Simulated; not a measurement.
## How far is this GaAgI3 from the hull?

The calculation used DFT PBE, scalar-relativistic, plane waves, PAW. All cells share a 420 eV cutoff and Γ-centred k meshes spaced about 0.3 Å⁻¹ or finer (0.25 for metals, 2π included). No spin polarisation.

Formation energies are uncorrected and refer to the elements' standard structures at the same level.

These are static total energies at zero pressure. Weakly bound directions are ill-defined at this level, which has no dispersion term (GaAgI3 P-31m, GaI3 P2_1/c). These runs have no spin–orbit coupling, which can matter for I. The reference form of I is held partly by dispersion forces, which this level lacks.

The competitors are the elements and 9 reference phases of this chemical system (from databases or known types, among them AgI, AgI2, Ga2I3, Ga3Ag, GaAg, GaAg2, GaAg3, GaI2), relaxed at the same level; other known phases may be missing.

The candidate was reached from: HgAsO3 type (P-31m).

```cif
data_structure
_symmetry_space_group_name_H-M 'P-31m'
_symmetry_Int_Tables_number 162
_cell_length_a 7.5324
_cell_length_b 7.5324
_cell_length_c 7.7957
_cell_angle_alpha 90.000
_cell_angle_beta 90.000
_cell_angle_gamma 120.000
_cell_volume 383.05
loop_
_atom_site_label
_atom_site_type_symbol
_atom_site_symmetry_multiplicity
_atom_site_Wyckoff_symbol
_atom_site_fract_x
_atom_site_fract_y
_atom_site_fract_z
_atom_site_occupancy
Ga1 Ga 2 d 0.33333 0.66667 0.50000 1
Ag1 Ag 2 e 0.00000 0.00000 0.69971 1
I1 I 6 k 0.36377 0.00000 0.73589 1
```

The lowest competing mixture at this composition:

| phase | space group | source | share of atoms | ΔE_f (eV/atom) |
| --- | --- | --- | --- | --- |
| Ag | - | element | 0.2000 | -0.0048 |
| GaI3 | P2_1/c (No. 14) | COD | 0.8000 | -0.501 |

The lowest database cell of Ag (-0.0048) lies slightly below the reference, hence the non-zero entry.

Question: What are the hull's energy here, the candidate's formation energy and its margin?

Answer: The hull lies at -0.402 eV/atom, the weighted sum of the last column. The candidate has -0.268 eV/atom, which is 134 meV/atom above it. It is metastable at best. Phonons aren't part of this comparison.
